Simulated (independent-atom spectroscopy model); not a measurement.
# Data sheet for VCu₃S₄ from an independent-atom model

Density 3.946 g/cm³ (from a cell in the Crystallography Open Database); formula mass 370 g/mol; mass fractions V 13.8 %, Cu 51.5 %, S 34.7 %.

**Electron mean free paths.** Computed with TPP-2M (inelastic) and free-atom Dirac partial waves (elastic, transport); the effective attenuation length for overlayers is L = λ(1 − 0.738 ω) with albedo ω = λ/(λ + λ_tr). The TPP-2M gap parameter is set to 0, which shortens the paths if the solid is an insulator. Both formulas are extrapolated above 2 keV.

TPP-2M valence count per formula unit: 62; free-electron plasmon energy 23.4 eV.

| energy (eV) | inelastic λ (nm) | elastic (nm) | transport (nm) | albedo | attenuation length (nm) |
| --- | --- | --- | --- | --- | --- |
| 200 | 0.706 | 0.557 | 1.34 | 0.344 | 0.526 |
| 300 | 0.892 | 0.674 | 1.94 | 0.315 | 0.685 |
| 700 | 1.59 | 1.07 | 5.16 | 0.236 | 1.32 |
| 888 | 1.90 | 1.23 | 7.07 | 0.212 | 1.61 |
| 1200 | 2.40 | 1.47 | 10.7 | 0.183 | 2.07 |
| 1400 | 2.70 | 1.62 | 13.2 | 0.169 | 2.36 |
| 2100 | 3.73 | 2.09 | 23.9 | 0.135 | 3.36 |
| 10000 | 13.7 | 6.46 | 283 | 0.046 | 13.2 |

**Core-loss edges.** Calculated core-loss signals from Born partial cross sections, each subshell integrated from its own tabulated edge; fine structure, white lines and giant resonances are missing. Listed are K, p, d and f edges from 35 to 3200 eV; where a pair is split by more than 0.35 of the window only the lower edge is given, and overlap of windows is ignored.

Conditions: 80 keV beam, collection semi-angle 20 mrad, window 200 eV.

| edge (eV) | assignment | relative intensity | cross section (b) |
| --- | --- | --- | --- |
| 37 | V M2,3 | 34.6 | 137000 |
| 75 | Cu M2,3 | 46.8 | 61900 |
| 162 | S L2,3 | 100.0 | 99100 |
| 512 | V L2,3 | 3.2 | 12500 |
| 933 | Cu L2,3 | 2.5 | 3340 |
| 2472 | S K | 0.058 | 57.6 |

**Photoelectron survey.** Peak areas are calculated for a homogeneous solid (computed cross sections, dipole angular factors, TPP-2M paths, tabulated binding energies of the elements, no chemical shifts). The TPP-2M gap parameter is set to 0, which shortens the paths if the solid is an insulator. Listed are full shells bound by more than 14 eV, with kinetic energy above 150 eV and area above 1 % of the strongest (a doublet is listed only if both partners pass the cuts on binding and kinetic energy, and then whole if its stronger partner passes 1 %); Auger lines and the 2s levels of N, O and F are left out, and shallow levels are bands in real solids.

Conditions: photon energy 1253.6 eV, 45° between source and analyser.

```
binding energy (eV)  assignment  relative intensity
               37.2        V 3p                 5.1
               66.3        V 3s                 2.2
               75.1    Cu 3p3/2                23.3
               77.3    Cu 3p1/2                12.1
              122.5       Cu 3s                11.3
              162.5     S 2p3/2                23.3
              163.6     S 2p1/2                11.9
              230.9        S 2s                22.0
              512.1     V 2p3/2                22.7
              519.8     V 2p1/2                11.6
              626.7        V 2s                 9.0
              932.7    Cu 2p3/2               100.0
              952.3    Cu 2p1/2                49.5
             1096.7       Cu 2s                17.2
```

**X-ray optical constants.** Calculated from Henke scattering factors for independent atoms, n = 1 − δ + iβ; rough below about 100 eV and near edges. The attenuation length counts photoabsorption alone, and no critical angle is given where β exceeds 0.3 δ.

```tsv
hν (eV)	δ	β	attenuation length (μm)	critical angle (°)
104	1.886e-02	1.561e-02	0.0608	–
183.3	8.612e-03	1.069e-02	0.0504	–
545	1.904e-03	7.272e-04	0.249	–
2984.3	8.468e-05	1.191e-05	2.78	0.746
4510.8	3.751e-05	2.612e-06	8.37	0.496
8047.8	1.159e-05	4.253e-07	28.8	0.276
12398.4	5.043e-06	2.587e-07	30.8	0.182
13100	4.526e-06	2.108e-07	35.7	0.172
17479.3	2.549e-06	7.092e-08	79.6	0.129
19500	2.048e-06	4.662e-08	109	0.116
```

The total electron density is 1.12 per Å³.
